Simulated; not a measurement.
Input file for the unnamed code:

Unnamed-code input:
```yaml
crystal:
  lattice:
    - [4.6899536135, 0.0, 0.0]
    - [0.0, 4.6899536135, 0.0]
    - [0.0, 0.0, 4.6899536135]
  atoms:
    - { symbol: Si, position: [0.161721751, 0.338278249, 0.661721751] }
    - { symbol: Si, position: [0.338278249, 0.661721751, 0.161721751] }
    - { symbol: Si, position: [0.661721751, 0.161721751, 0.338278249] }
    - { symbol: Si, position: [0.838278249, 0.838278249, 0.838278249] }
    - { symbol: Ru, position: [0.8688977607, 0.6311022393, 0.3688977607] }
    - { symbol: Ru, position: [0.6311022393, 0.3688977607, 0.8688977607] }
    - { symbol: Ru, position: [0.3688977607, 0.8688977607, 0.6311022393] }
    - { symbol: Ru, position: [0.1311022393, 0.1311022393, 0.1311022393] }
kpoints:
  mp_grid: { grid: [6, 6, 6] }
basis: { xc_grid: 2 }
hamiltonian:
  xc: pbesol
  pseudopotentials: { paw: { folder: ./paw }, kind: paw }
scf:
  occupations: { method: gaussian, width: 0.01 }
relax:
  f_tol: 0.002
  max_steps: 60
  cell: { stress_tol: 0.015 }
output: { eigenvalues: true }
```

Output (shortened):

```
Relaxation: its limit of steps is 60 (relax.max_steps)
Pseudopotentials: kind: paw
Pseudopotential: Si, paw, valence charge 4
Pseudopotential: Ru, paw, valence charge 16
Functional definition: PBEsol
Crystal: 8 atoms, lattice volume = 103.159 Å³
Basis set: ecut = 420 eV, 2007 PW (Γ), exchange–correlation on 64×64×64 points (8 copies of the dense FFT grid, shifted against one another)
Bands: 48, of which v1, the nominal top of the filled ones, is band 40 counted from 1 (39 counted from 0)
Symmetry: 12 space group operations
Space group: P213 (ITA 198), of the structure as read, at distance tolerance 4.7e-5 Å
k-points: 24 of 216 (time reversal used)
PAW frozen core: Si, regenerated for the run's functional, and the local potential with it
PAW frozen core: Ru, regenerated for the run's functional, and the local potential with it
Initial density: superposition of atomic densities (chi_scale 0.1, normalization cell, long waves kept (reshape's long-wave potential 0.00 eV rms))
Initial wavefunctions: pseudopotential atomic-orbital guess
Eigensolver: davidson
Functional: x = pbesol(κ = 0.804, μ = 0.12345679012345678), c = pbesol(β = 0.046)
all-band conjugate gradients solve this SCF's bands
SCF 1 converged in 8 iterations: F = -25757.794281 eV  dr2 = 8.59e-10
relax step   1: F+E_penalty+E_count = -25757.79428130 eV  Δ(F+E_penalty+E_count) = +0.000e0 eV  max|allowed force component| = 1.151e-3 eV/Å  Δτ_max = 0.0000 Å  P = -0.002 GPa  Ω = 103.159 Å³  (8 SCF iters, dr2 threshold 1.00e-7 eV, accepted)
Crystal: 8 atoms, lattice volume = 103.159 Å³
Initial density: handed on by an earlier stage of this run
Initial wavefunctions: pseudopotential atomic-orbital guess (no wavefunctions were taken with the density)
SCF 2 converged in 10 iterations: F = -25757.794281 eV  dr2 = 3.52e-17
relax step   2: F+E_penalty+E_count = -25757.79428130 eV  Δ(F+E_penalty+E_count) = -8.731e-11 eV  max|allowed force component| = 1.151e-3 eV/Å  Δτ_max = 0.0000 Å  P = -0.002 GPa  Ω = 103.159 Å³  stress off target by 1.64e-3 GPa  SCF on the basis re-selected …
SCF converged after 10 iterations
Stability not checked: this state was not tested for a lower state beside it, because too few of the mixer's solves of this state at the end of the SCF gave a …
Free energy (F): -25757.794281 eV
Harris-Foulkes:  -25757.794281 eV  (|F-HF|=0.00e0)
Internal energy: -25757.794281 eV  (E = F + TS)
E sigma→0 (E₀):  -25757.794281 eV
Fermi energy:    18.285480 eV
--- Per-component energies (eV) ---
  E_band       = -355.175055
  E_kinetic    = 2033.583479
  E_local      = -7004.454141  (includes V_loc(G=0)·N_el)
  E_nonlocal   = 1750.266825
  E_hartree    = 2546.040706
  E_xc         = -912.161131
  E_vxc        = -1065.362004  (∫ρ·V_xc dr)
  E_paw        = -15755.810137  (= ΣΔE_a)
  E_vpaw       = -1161.293355  (= ΣTr[D̂ρ^β])
  E_aug_tail   = 0.002730  (compensation charges beyond the density's cutoff)
  E_ewald      = -8416.402041
  E_core_change = 1.139430  (= ΣΔE_core)
  E_smearing   =  0.000000  (= −TS)
  E_closure    =  0.000000  (closes the sum)
  Σ components = -25757.794281   (vs F -25757.794281, Δ=0.00e0)
--- Forces (eV/Å), atoms counted from 1 ---
  atom   1  Si     0.00115060    -0.00115060     0.00115060
  atom   2  Si    -0.00115060     0.00115060     0.00115060
  atom   3  Si     0.00115060     0.00115060    -0.00115060
  atom   4  Si    -0.00115060    -0.00115060    -0.00115060
  atom   5  Ru    -0.00070938     0.00070938    -0.00070938
  atom   6  Ru     0.00070938    -0.00070938    -0.00070938
  atom   7  Ru    -0.00070938    -0.00070938     0.00070938
  atom   8  Ru     0.00070938     0.00070938     0.00070938
  max |Σ_I F_I| component: 9.77e-17 eV/Å
--- Stress (GPa, compression-positive) ---
       -0.001638       0.000000       0.000000
        0.000000      -0.001638       0.000000
        0.000000       0.000000      -0.001638
  P = ⅓ Tr σ = -0.0016 GPa (-0.016 kbar)
  The stress holds the Pulay correction. Without it, at fixed plane waves, as pw.x and ABINIT print it: P = -0.1701 GPa
  The stress includes an estimate of the error left by incomplete SCF convergence (largest component 0.0000 GPa).
--- Band table (eV; the first three rows and the last of 24) ---
  k-point 0: bands = ["-54.4282", "-54.3752", "-54.3752", "-54.3752", "-24.6974", "-24.6974", "-24.6974", "-24.5171", "-24.5171", "-24.5171", "-24.5088", "-24.3518", "-24.3518", "-24.2854", "-24.2854", "-24.2854", "5.5929", "9.7630", "9.7630", "9.7630", …
  k-point 1: bands = ["-54.4255", "-54.3838", "-54.3743", "-54.3701", "-24.7200", "-24.7022", "-24.6639", "-24.5489", "-24.5317", "-24.5139", "-24.4727", "-24.3498", "-24.3409", "-24.2935", "-24.2934", "-24.2820", "5.7942", "9.1013", "9.7999", "10.2544", …
  k-point 2: bands = ["-54.4180", "-54.3950", "-54.3721", "-54.3686", "-24.7288", "-24.7137", "-24.6256", "-24.5622", "-24.5597", "-24.5321", "-24.4231", "-24.3504", "-24.3184", "-24.3111", "-24.3037", "-24.2857", "6.3715", "8.2227", "9.9283", "10.4253", …
  k-point 23: bands = ["-54.3884", "-54.3884", "-54.3884", "-54.3884", "-24.6797", "-24.6797", "-24.6797", "-24.6797", "-24.4692", "-24.4692", "-24.4692", "-24.4692", "-24.2812", "-24.2812", "-24.2812", "-24.2812", "9.1070", "9.1070", "9.1070", "9.1070", …
  band table: 48 of 48 bands, residual norms ≤ 1.0e-3 eV
--- Relaxed structure (1 steps of the walk, 1 accepted, 1 SCFs on fresh bases) ---
  F+E_penalty+E_count = -25757.79428130 eV   max|allowed force component| = 1.151e-3 eV/Å   (the final SCF, on the basis selected at the relaxed cell)
to start a new deck from the relaxed geometry:
  cell:  # Å, volume = 103.1586 Å³
    - [4.6899536135, 0.0, 0.0]
    - [0.0, 4.6899536135, 0.0]
    - [0.0, 0.0, 4.6899536135]
  atoms:
    - { symbol: Si, position: [0.161721751, 0.338278249, 0.661721751] }
    - { symbol: Si, position: [0.338278249, 0.661721751, 0.161721751] }
    - { symbol: Si, position: [0.661721751, 0.161721751, 0.338278249] }
    - { symbol: Si, position: [0.8382782489999999, 0.8382782489999999, 0.8382782489999999] }
    - { symbol: Ru, position: [0.8688977607, 0.6311022393, 0.3688977607] }
    - { symbol: Ru, position: [0.6311022393, 0.3688977607, 0.8688977607] }
    - { symbol: Ru, position: [0.3688977607, 0.8688977607, 0.6311022393] }
    - { symbol: Ru, position: [0.1311022393, 0.1311022393, 0.1311022393] }
```

Cost: about 12 core-seconds (a rough figure) on shared cores.

Space group P2_13. The cell was relaxed with PBEsol under the symmetry of its start. The run is not spin-polarised. Scalar-relativistic: spin–orbit coupling is off unless named, which matters more the heavier the elements.

Potentials: the earlier of the program's two PAW sets. The files were generated under PBE; for other functionals the program regenerates the frozen cores, and for LDA and PBEsol the local potential too.

The unnamed code is a plane-wave DFT program.
